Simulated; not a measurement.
NaBi:
Space group P4/mmm (No. 123); a = b = 3.365 Å, c = 4.899 Å, α = β = γ = 90.00°

```tsv
atom	site	symmetry	x	y	z
Na	1d	4/mmm	0.5000	0.5000	0.5000
Bi	1a	4/mmm	0.0000	0.0000	0.0000
```

Relaxed with PBEsol.

Question: Decompose the optical modes at the zone centre into irreducible representations, and say which are infrared and Raman allowed.

Answer: Point group 4/mmm: Γ_opt = A2u + Eu. Infrared: A2u, Eu. Raman: none.

Question: Assign frequencies (DFPT, plane-wave PAW PBEsol).

Answer: Eu 101, A2u 161 cm⁻¹.

The workflow started from a Materials Project entry (that database holds measured and hypothetical structures alike); the Crystallography Open Database copy checked does not list it. With Na and Bi taken as one species the cell has the higher symmetry Fm-3m, so it may be an ordered model of a mixed-site phase. Its standing as an ambient phase is unchecked. The PBEsol relaxation kept the symmetry of its start; of distortions, only those at the zone centre were tested. As this level gives no gap, phonon frequencies hold no LO–TO term and depend on the k-mesh and smearing (Fermi–Dirac, 0.1 eV here). Axis ratios of metals converge slowly with the k-mesh, so a and c are less sure than the volume. Scalar-relativistic: spin–orbit coupling is off unless named, which matters more the heavier the elements.

Potentials: the later of the program's two PAW sets.
